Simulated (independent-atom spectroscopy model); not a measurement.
Simulated for a thin foil from relativistic binary-encounter-Bethe cross sections with tabulated yields, Coster-Kronig feeding and branching; no absorption or detector response. Only a fixed set of main lines is modelled (Kα, Kβ; from Sc Lℓ, Lη, Lα, Lβ1-4,6,15, Lγ1-3; from Gd Mα and Mβ, which are rough), and Siegbahn partners within 80 eV are merged at their weighted mean. Lines under 0.5 % are left out. Conditions: 80 keV beam, spectrum up to 20 keV.

Question: Which composition gives this spectrum?

```
energy (keV)  relative intensity
       0.743                 7.4
       0.760                 1.9
       0.851               100.0
       0.868                27.5
       0.940                 5.3
       1.740                91.4
       1.836                 2.5
       4.121                 3.5
       4.529                 1.1
       4.649                89.2
       5.042                39.2
       5.062                 6.0
       5.143                 9.2
       5.212                0.79
       5.384                14.6
       5.792                 6.5
       6.069                 3.5
       7.472                88.2
       8.265                12.0
```

In this model the signal per atom, relative to the largest, is 1.00 for the peak at 0.851, 0.914 for the peak at 1.740, 0.892 for the peak at 4.649.

A. LaSi₂Ni₉
B. La₃Si₄Ni₄
C. LaSiNi
D. La₃Si₇Ni₃

Answer: C. Assignments: 0.743 Ni Lℓ, 0.760 Ni Lη, 0.851 Ni Lα1,2, 0.868 Ni Lβ1, 0.940 Ni Lβ3,4, 1.740 Si Kα1,2, 1.836 Si Kβ1,3, 4.121 La Lℓ, 4.529 La Lη, 4.649 La Lα1,2, 5.042 La Lβ1, 5.062 La Lβ4, 5.143 La Lβ3, 5.212 La Lβ6, 5.384 La Lβ2,15, 5.792 La Lγ1, 6.069 La Lγ2,3, 7.472 Ni Kα1,2, 8.265 Ni Kβ1,3. Intensity over signal per atom gives Ni 100.0/1.00 ≈ 100, Si 91.4/0.914 ≈ 100, La 89.2/0.892 ≈ 100, in the ratio 1 : 1 : 1.
